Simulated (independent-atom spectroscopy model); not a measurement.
X-ray reflectivity of Sn / AlAs / Al₂O₃

Calculated: specular X-ray reflectivity by Parratt recursion with Névot-Croce roughness and Henke factors; no beam divergence or background; θ is the grazing angle of incidence, not 2θ. Photon energy 8047.8 eV; layers from the top.

| layer | density (g/cm³) | thickness (nm) | roughness of its top (nm) |
| --- | --- | --- | --- |
| Sn | 6.34 | 7.78 | 0.27 |
| AlAs | 3.59 | 1.79 | 0.6 |
| Al₂O₃ | 3.95 | substrate | 0.55 |

(θ (°), log₁₀ R): (0.100, -0.03), (0.150, -0.05), (0.200, -0.07), (0.250, -0.11), (0.300, -0.42), (0.350, -0.68), (0.400, -0.90), (0.450, -1.14), (0.500, -1.41), (0.550, -1.74), (0.600, -2.14), (0.650, -2.58), (0.700, -2.84), (0.750, -2.77), (0.800, -2.64), (0.850, -2.59), (0.900, -2.62), (0.950, -2.71), (1.000, -2.87), (1.050, -3.09), (1.100, -3.39), (1.150, -3.70), (1.200, -3.85), (1.250, -3.77), (1.300, -3.65), (1.350, -3.58), (1.400, -3.58), (1.450, -3.63), (1.500, -3.74), (1.550, -3.89), (1.600, -4.07), (1.650, -4.25), (1.700, -4.37), (1.750, -4.40), (1.800, -4.38), (1.850, -4.35), (1.900, -4.36), (1.950, -4.39), (2.000, -4.45), (2.050, -4.53), (2.100, -4.63), (2.150, -4.72), (2.200, -4.80), (2.250, -4.86), (2.300, -4.91), (2.350, -4.96), (2.400, -4.99), (2.450, -5.03), (2.500, -5.06), (2.550, -5.10)

The reflectivity stays below one half from 0.3° on. Away from its ends the grid shows 3 minima deeper than 0.02 in log₁₀ R, and log₁₀ R is -5.1 at 2.55°.
